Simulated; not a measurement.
A run. Input:

Input:
```yaml
crystal:
  lattice:
    - [5.892535, 0.0, 0.0]
    - [0.0, 3.575138, 0.0]
    - [0.0, 0.0, 6.636297]
  atoms:
    - { symbol: Pt, position: [0.5056, 0.25, 0.6952] }
    - { symbol: Pt, position: [0.0056, 0.25, 0.8048] }
    - { symbol: Pt, position: [0.4944, 0.75, 0.3048] }
    - { symbol: Pt, position: [0.9944, 0.75, 0.1952] }
    - { symbol: Ge, position: [0.6879, 0.25, 0.0696] }
    - { symbol: Ge, position: [0.1879, 0.25, 0.4304] }
    - { symbol: Ge, position: [0.3121, 0.75, 0.9304] }
    - { symbol: Ge, position: [0.8121, 0.75, 0.5696] }
kpoints:
  mp_grid: { grid: [4, 7, 4] }
hamiltonian:
  xc: r2scan
  pseudopotentials: { kind: paw }
scf:
  occupations: { method: gaussian, width: 0.05 }
relax:
  f_tol: 0.02
  max_steps: 150
  cell: {}
output: { eigenvalues: true }
```

Output (shortened):

```
Pseudopotential: Pt, paw, valence charge 18
Pseudopotential: Ge, paw, valence charge 14
Functional definition: r2SCAN
Crystal: 8 atoms, lattice volume = 139.804 Å³
Basis set: ecut = 500 eV, 3573 PW (Γ), exchange–correlation on 180×108×200 points (64 copies of the dense FFT grid, shifted against one another)
Bands: 77, of which v1, the nominal top of the filled ones, is band 64 counted from 1 (63 counted from 0)
Symmetry: 8 space group operations
Space group: Pnma (ITA 62), of the structure as read, at distance tolerance 5.2e-5 Å
k-points: 36 of 112
SCF 1 converged in 8 iterations: F = -67361.930780 eV  dr2 = 1.25e-8
relax step   1: F+E_penalty+E_count = -67361.93078038 eV  Δ(F+E_penalty+E_count) = +0.000e0 eV  max|allowed force component| = 2.769e-1 eV/Å  Δτ_max = 0.0000 Å  P = -9.823 GPa  Ω = 139.804 Å³  (8 SCF iters, dr2 threshold 1.00e-7 eV, accepted)
Crystal: 8 atoms, lattice volume = 129.379 Å³
Basis set: ecut = 500 eV, 3275 PW (Γ), exchange–correlation on 180×108×200 points (64 copies of the dense FFT grid, shifted against one another)
SCF 2 converged in 7 iterations: F = -67362.410571 eV  dr2 = 6.06e-8
relax step   2: F+E_penalty+E_count = -67362.41057082 eV  Δ(F+E_penalty+E_count) = -4.798e-1 eV  max|allowed force component| = 2.038e-1 eV/Å  Δτ_max = 0.0425 Å  P = +2.524 GPa  Ω = 129.379 Å³  energy of the carried Pulay correction = +4.393e-3 eV  (7 SCF …
Crystal: 8 atoms, lattice volume = 131.061 Å³
Basis set: ecut = 500 eV, 3347 PW (Γ), exchange–correlation on 180×108×200 points (64 copies of the dense FFT grid, shifted against one another)
SCF 3 converged in 8 iterations: F = -67362.531528 eV  dr2 = 3.70e-8
relax step   3: F+E_penalty+E_count = -67362.53152769 eV  Δ(F+E_penalty+E_count) = -1.210e-1 eV  max|allowed force component| = 2.278e-1 eV/Å  Δτ_max = 0.0830 Å  P = +0.144 GPa  Ω = 131.061 Å³  energy of the carried Pulay correction = +3.661e-3 eV  (8 SCF …
Crystal: 8 atoms, lattice volume = 131.348 Å³
Basis set: ecut = 500 eV, 3375 PW (Γ), exchange–correlation on 180×108×200 points (64 copies of the dense FFT grid, shifted against one another)
SCF 4 converged in 6 iterations: F = -67362.554161 eV  dr2 = 2.67e-7
relax step   4: F+E_penalty+E_count = -67362.55416101 eV  Δ(F+E_penalty+E_count) = -2.263e-2 eV  max|allowed force component| = 1.372e-1 eV/Å  Δτ_max = 0.0161 Å  P = -0.136 GPa  Ω = 131.348 Å³  energy of the carried Pulay correction = +3.537e-3 eV  (6 SCF …
Crystal: 8 atoms, lattice volume = 131.489 Å³
SCF 5 converged in 7 iterations: F = -67362.566469 eV  dr2 = 4.89e-7
relax step   5: F+E_penalty+E_count = -67362.56646854 eV  Δ(F+E_penalty+E_count) = -1.231e-2 eV  max|allowed force component| = 5.766e-2 eV/Å  Δτ_max = 0.0552 Å  P = +0.115 GPa  Ω = 131.489 Å³  energy of the carried Pulay correction = +3.476e-3 eV  (7 SCF …
Crystal: 8 atoms, lattice volume = 131.393 Å³
SCF 6 converged in 6 iterations: F = -67362.569057 eV  dr2 = 1.31e-7
relax step   6: F+E_penalty+E_count = -67362.56905703 eV  Δ(F+E_penalty+E_count) = -2.588e-3 eV  max|allowed force component| = 1.044e-2 eV/Å  Δτ_max = 0.0139 Å  P = +0.000 GPa  Ω = 131.393 Å³  energy of the carried Pulay correction = +3.518e-3 eV  (6 SCF …
Crystal: 8 atoms, lattice volume = 131.393 Å³
Basis set: ecut = 500 eV, 3375 PW (Γ), exchange–correlation on 180×120×180 points (64 copies of the dense FFT grid, shifted against one another)
SCF 7 converged in 7 iterations: F = -67362.566777 eV  dr2 = 9.26e-12
relax step   7: F+E_penalty+E_count = -67362.56677670 eV  Δ(F+E_penalty+E_count) = +2.280e-3 eV  max|allowed force component| = 1.055e-2 eV/Å  Δτ_max = 0.0000 Å  P = -0.011 GPa  Ω = 131.393 Å³  stress off target by 2.52e-2 GPa  SCF on the basis re-selected at …
SCF converged after 7 iterations
Free energy (F): -67362.566777 eV
Harris-Foulkes:  -67362.566777 eV  (|F-HF|=4.37e-11)
Internal energy: -67362.565390 eV  (E = F + TS)
E sigma→0 (E₀):  -67362.566083 eV
Entropy (-TS):   -0.001387 eV (-0.173 meV/atom)
Fermi energy:    17.439424 eV
--- Per-component energies (eV) ---
  E_band       = -1218.850348
  E_kinetic    = 3002.531135
  E_local      = -15193.677569  (includes V_loc(G=0)·N_el)
  E_nonlocal   = 2486.556989
  E_hartree    = 6254.392319
  E_xc         = -1281.149743
  E_vxc        = -1630.107682  (∫ρ·V_xc dr)
  E_paw        = -46058.018174  (= ΣΔE_a)
  E_vpaw       = -2496.038291  (= ΣTr[D̂ρ^β])
  E_aug_tail   = 0.000667  (compensation charges beyond the density's cutoff)
  E_vtau       = 103.099951  (kinetic-family band-sum trace: ∫τ·v_τ [+ j·A + Jᵃ·Aᵃ] dr)
  E_ewald      = -16567.931974
  E_core_change = -5.269041  (= ΣΔE_core)
  E_smearing   = -0.001387  (= −TS)
  E_closure    =  0.000000  (closes the sum)
  Σ components = -67362.566777   (vs F -67362.566777, Δ=0.00e0)
--- Forces (eV/Å), atoms counted from 1 ---
  atom   1  Pt    -0.00019613     0.00000000     0.01054808
  atom   2  Pt    -0.00019613     0.00000000    -0.01054808
  atom   3  Pt     0.00019613     0.00000000    -0.01054808
  atom   4  Pt     0.00019613     0.00000000     0.01054808
  atom   5  Ge    -0.00462045     0.00000000     0.00396449
  atom   6  Ge    -0.00462045     0.00000000    -0.00396449
  atom   7  Ge     0.00462045     0.00000000    -0.00396449
  atom   8  Ge     0.00462045     0.00000000     0.00396449
  max |Σ_I F_I| component: 1.73e-17 eV/Å
--- Stress (GPa, compression-positive) ---
       -0.010515       0.000000       0.000000
        0.000000       0.003366       0.000000
        0.000000       0.000000      -0.025174
  P = ⅓ Tr σ = -0.0108 GPa (-0.108 kbar)
--- Band table (eV; the first three rows and the last of 36) ---
  k-point 0: bands = ["-83.7985", "-83.7947", "-83.7939", "-83.7901", "-37.5282", "-37.5145", "-37.5097", "-37.4756", "-37.4510", "-37.4370", "-37.4342", "-37.4251", "-37.4012", "-37.3892", "-37.3722", "-37.3682", "-8.4750", "-8.4672", "-8.4670", "-8.4627", …
  k-point 1: bands = ["-83.7981", "-83.7959", "-83.7926", "-83.7904", "-37.5268", "-37.5188", "-37.5029", "-37.4811", "-37.4472", "-37.4361", "-37.4356", "-37.4273", "-37.3990", "-37.3907", "-37.3717", "-37.3688", "-8.4736", "-8.4681", "-8.4660", "-8.4629", …
  k-point 2: bands = ["-83.7972", "-83.7972", "-83.7913", "-83.7913", "-37.5233", "-37.5233", "-37.4921", "-37.4921", "-37.4410", "-37.4410", "-37.4318", "-37.4318", "-37.3945", "-37.3945", "-37.3704", "-37.3704", "-8.4705", "-8.4705", "-8.4641", "-8.4641", …
  k-point 35: bands = ["-83.7946", "-83.7946", "-83.7937", "-83.7937", "-37.5043", "-37.5043", "-37.4957", "-37.4957", "-37.4325", "-37.4325", "-37.4291", "-37.4291", "-37.4033", "-37.4033", "-37.4018", "-37.4018", "-8.4657", "-8.4657", "-8.4583", "-8.4583", …
--- Relaxed structure (6 steps of the walk, 6 accepted, 1 SCFs on fresh bases) ---
  F+E_penalty+E_count = -67362.56677670 eV   max|allowed force component| = 1.055e-2 eV/Å   (the final SCF, on the basis selected at the relaxed cell)
  cell:  # Å, volume = 131.3926 Å³
    - [5.777370619441044, 0.0, 0.0]
    - [0.0, 3.706338232225765, -7.674068408917413e-18]
    - [0.0, -1.4244875906858253e-17, 6.13614563940689]
  atoms:
    - { symbol: Pt, position: [0.495222477174618, 0.24999999999999997, 0.6930901156638968] }
    - { symbol: Pt, position: [-0.00477752282538199, 0.24999999999999997, 0.8069098843361032] }
    - { symbol: Pt, position: [0.5047775228253821, 0.75, 0.30690988433610317] }
    - { symbol: Pt, position: [1.004777522825382, 0.75, 0.1930901156638969] }
    - { symbol: Ge, position: [0.6864459457866925, 0.24999999999999997, 0.0869127260141761] }
    - { symbol: Ge, position: [0.18644594578669252, 0.24999999999999997, 0.41308727398582384] }
    - { symbol: Ge, position: [0.3135540542133075, 0.75, 0.9130872739858239] }
    - { symbol: Ge, position: [0.8135540542133076, 0.75, 0.5869127260141761] }
```

Cost: around 3 core-minutes (rough) on shared cores.

The cell was relaxed with r²SCAN under the symmetry of its start. No spin polarisation was allowed. Spin–orbit coupling is left out wherever it is not named.

Potentials: the later of the program's two PAW sets.

The program is a plane-wave DFT code.
